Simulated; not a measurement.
Single points with r2SCAN, PAW, spin-restricted, at the geometries given.

**Question.** Which of them gave these results: no gap, pressure 0.6 GPa, largest force 1.10 eV/Å, largest positive Bader charge +1.25 e?
A.
Ag (500 eV, 13×13×13 mesh on the cell that ran, as a rule the primitive one, fermi-dirac 0.1 eV)
```
Ag
1.0
     1.59907    0.92322    2.06057
    -1.59907    0.92322    2.06057
     0.00000   -1.84644    2.06057
Ag
1
Direct
  0.00000 0.00000 0.00000
```
B.
GePd (500 eV, 11×11×11 mesh on the cell that ran, as a rule the primitive one, fermi-dirac 0.1 eV)
```cif
data_structure
_symmetry_space_group_name_H-M 'Pm-3m'
_symmetry_Int_Tables_number 221
_cell_length_a 3.0538
_cell_length_b 3.0538
_cell_length_c 3.0538
_cell_angle_alpha 90.000
_cell_angle_beta 90.000
_cell_angle_gamma 90.000
_cell_volume 28.48
loop_
_atom_site_label
_atom_site_type_symbol
_atom_site_symmetry_multiplicity
_atom_site_Wyckoff_symbol
_atom_site_fract_x
_atom_site_fract_y
_atom_site_fract_z
_atom_site_occupancy
Ge1 Ge 1 a 0.00000 0.00000 0.00000 1
Pd1 Pd 1 b 0.50000 0.50000 0.50000 1
```
C.
Be2Ag (500 eV, 5×5×5 mesh on the cell that ran, as a rule the primitive one, gaussian 0.0281 eV)
```cif
data_structure
_symmetry_space_group_name_H-M 'P 1'
_symmetry_Int_Tables_number 1
_cell_length_a 4.6011
_cell_length_b 4.5392
_cell_length_c 4.4664
_cell_angle_alpha 60.254
_cell_angle_beta 59.594
_cell_angle_gamma 59.448
_cell_volume 65.60
loop_
_atom_site_label
_atom_site_type_symbol
_atom_site_fract_x
_atom_site_fract_y
_atom_site_fract_z
_atom_site_occupancy
Ag1 Ag 0.98216 0.03471 0.97406 1
Ag2 Ag 0.25290 0.28592 0.18944 1
Be1 Be 0.62590 0.61763 0.63719 1
Be2 Be 0.10817 0.65134 0.60802 1
Be3 Be 0.63776 0.61016 0.11966 1
Be4 Be 0.64116 0.12442 0.60500 1
```

**Answer.** C. The others gave Ag: no gap, -0.5 GPa; GePd: no gap, 14.2 GPa.

Origins: Be2Ag, a known structure type with other elements, at an estimated volume; Ag, a known structure type with other elements, at an estimated volume; GePd, a known structure type with other elements, at an estimated volume. Caveats for one or more cells: the k mesh is coarse if the cell is a metal.

Time and hardware: 3 timed runs behind this took 14 s to 3.3 min of wall time each, on one thread (processor not recorded). The program was a development build.
